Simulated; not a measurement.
Relaxed-ion elastic tensor of Ti (diamond, Fd-3m) in GPa (Voigt order), the unnamed program at the PBEsol level (PAW); density 3.15 g/cm³, 25.21 Å³ per atom.

```json
[
 {"": "1", "1": "-17.6", "2": "41.5", "3": "41.5", "4": "0.0", "5": "0.0", "6": "0.0"},
 {"": "2", "1": "41.5", "2": "-17.6", "3": "41.5", "4": "0.0", "5": "0.0", "6": "0.0"},
 {"": "3", "1": "41.5", "2": "41.5", "3": "-17.6", "4": "0.0", "5": "0.0", "6": "0.0"},
 {"": "4", "1": "0.0", "2": "0.0", "3": "0.0", "4": "-149", "5": "0.0", "6": "0.0"},
 {"": "5", "1": "0.0", "2": "0.0", "3": "0.0", "4": "0.0", "5": "-149", "6": "0.0"},
 {"": "6", "1": "0.0", "2": "0.0", "3": "0.0", "4": "0.0", "5": "0.0", "6": "-149"}
]
```

Q: Is the crystal mechanically stable?

A: No: the smallest eigenvalue of C is -149 GPa.

The start of the workflow was typed in or built on a structure type; neither database checked (COD, Materials Project) lists it. It is not the phase usual at ambient conditions (space group No. 194). Symmetry was held in the PBEsol relaxation. At this level the phase is mechanically unstable. Magnetic state: ferromagnetic, chosen from 4 collinear starts compared on coarse meshes (ties went to the first, and starts can fall back to one state), not a proven ground state. As this level gives no gap, shear constants depend on the k-mesh and smearing (Fermi–Dirac, 0.1 eV here).

Potentials: the earlier of the program's two PAW sets. The files were generated under PBE; for other functionals the program regenerates the frozen cores, and for LDA and PBEsol the local potential too.
